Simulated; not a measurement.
The relaxed structure here is a generated cell of NbP: the first start was made by placing the elements on the sites of a structure type, and the end was not matched to a known phase here, so it may be hypothetical.

A relaxed structure of NbP. Space group Pnma (No. 62), AFLOW prototype AB_oP8_62_c_c (B31, as in MnP). Calculation: PBEsol (plane waves to 420 eV, PAW, scalar-relativistic).

```cif
data_Nb4P4
_chemical_formula_sum 'Nb4 P4'
_space_group_name_H-M_alt 'P 1'
_space_group_IT_number 1
_cell_length_a 5.96859
_cell_length_b 3.29994
_cell_length_c 6.44732
_cell_angle_alpha 90.000
_cell_angle_beta 90.000
_cell_angle_gamma 90.000
loop_
_space_group_symop_operation_xyz
  'x, y, z'
loop_
_atom_site_label
_atom_site_type_symbol
_atom_site_fract_x
_atom_site_fract_y
_atom_site_fract_z
_atom_site_occupancy
Nb1 Nb 0.50510 0.25000 0.69480 1
Nb2 Nb 0.00510 0.25000 0.80520 1
Nb3 Nb 0.49490 0.75000 0.30520 1
Nb4 Nb 0.99490 0.75000 0.19480 1
P1 P 0.69986 0.25000 0.06665 1
P2 P 0.19986 0.25000 0.43335 1
P3 P 0.30014 0.75000 0.93335 1
P4 P 0.80014 0.75000 0.56665 1
```

| Item | Result |
|---|---|
| Volume per atom | 15.87 Å³ |
| Density | 6.48 g/cm³ |
| Band gap | no gap (metallic) |
| Density of states at the Fermi level | about 0.39 states/eV/atom (0.05 eV Fermi–Dirac broadening, 8×14×7 k-mesh) |
| Shortest distances | Nb–P 2.48 Å; Nb–Nb 3.01 Å; P–P 3.03 Å |
| k-mesh | 8×14×7 |

Band energies at high-symmetry points (eV from the Fermi level; labels of this space group; no spin-orbit coupling), from −5 eV up to 2.2 eV:

```csv
point,energies
Γ,-4.30 -4.14 -3.69 -3.17 -2.98 -2.82 -2.66 -2.14 -1.71 -0.92 -0.53 -0.17 -0.15 -0.01 0.01 0.10 0.42 1.63 1.89
X,-4.28 -4.28 -3.15 -3.15 -2.67 -2.67 -2.52 -2.52 -1.55 -1.55 -1.37 -1.37 -0.18 -0.18 0.72 0.72 1.15 1.15
S,-3.97 -3.97 -3.97 -3.97 -2.71 -2.71 -2.71 -2.71 -1.19 -1.19 -1.19 -1.19 1.91 1.91 1.91 1.91
Y,-4.61 -4.61 -2.95 -2.95 -2.72 -2.72 -2.25 -2.25 -1.20 -1.20 -1.02 -1.02 0.72 0.72 1.02 1.02
Z,-4.18 -4.18 -3.61 -3.61 -2.68 -2.68 -2.34 -2.34 -1.91 -1.91 -0.94 -0.94 -0.14 -0.14 0.12 0.12 0.85 0.85 1.94 1.94
U,-4.50 -4.50 -3.71 -3.71 -2.31 -2.31 -1.97 -1.97 -1.78 -1.78 -1.59 -1.59 -0.32 -0.32 0.50 0.50 1.44 1.44 1.53 1.53
R,-3.36 -3.36 -3.36 -3.36 -2.95 -2.95 -2.95 -2.95 -0.86 -0.86 -0.86 -0.86 1.57 1.57 1.57 1.57
T,-4.93 -4.93 -3.73 -3.73 -3.05 -3.05 -2.81 -2.81 -2.62 -2.62 -1.65 -1.65 -0.48 -0.48 0.99 0.99 1.35 1.35
```

No spin polarisation in the result.

The run could not lose the symmetry of its start: the end is stationary, and may be a saddle point rather than a minimum.
